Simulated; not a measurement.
Relaxed-ion elastic tensor of LiSiN in space group P6_3mc (No. 186; Li on 2b, Si on 2a, N on 2b) in GPa (Voigt order), PBEsol (plane waves, PAW); density 2.57 g/cm³, 10.56 Å³ per atom.

```
 329  59.7   8.7   0.0   0.0   0.0
59.7   329   8.7   0.0   0.0   0.0
 8.7   8.7   178   0.0   0.0   0.0
 0.0   0.0   0.0  33.7   0.0   0.0
 0.0   0.0   0.0   0.0  33.7   0.0
 0.0   0.0   0.0   0.0   0.0   135
```

Is the crystal mechanically stable?

Yes: the smallest eigenvalue of C is 33.7 GPa.

Work out the Voigt, Reuss and Hill averages.

K_V = 110, K_R = 97.3, K_H = 104; G_V = 91.1, G_R = 59.7, G_H = 75.4 GPa.

Give Young's modulus, Poisson's ratio, Pugh's ratio and the universal anisotropy index.

E = 9KG/(3K + G) = 182 GPa; ν = 0.21; K/G = 1.38 (brittle by the Pugh limit of 1.75); A_U = 5G_V/G_R + K_V/K_R − 6 = 2.76.

Estimate the sound speeds and the Debye temperature.

v_l = √((K + 4G/3)/ρ) = 8910 m/s, v_t = √(G/ρ) = 5420 m/s, mean 5980 m/s; Θ = (h/k)(3n/4πV)^(1/3) v_m = 812 K.

Solve the Christoffel equation for the three sound speeds along x, y, z.

Eigenvalues of C_ijkl n_j n_l equal ρv² (piezoelectric stiffening left out). In km/s, slowest first: x 3.62, 7.24, 11.32; y 3.62, 7.24, 11.32; z 3.62, 3.62, 8.33.

How much does each axis shrink under pressure?

Linear compressibilities β_i = Σ_j S_ij (j = 1 to 3): x 2.5, y 2.5, z 5.4 per TPa.

The start of the workflow was typed in or built on a structure type; neither database checked (COD, Materials Project) lists it. Whether it is the stable phase at ambient conditions was not checked. The PBEsol relaxation kept the symmetry of its start; whether a distortion lowers the energy is not shown.

Potentials: the earlier of the program's two PAW sets. The files were generated under PBE; for other functionals the program regenerates the frozen cores, and for LDA and PBEsol the local potential too.
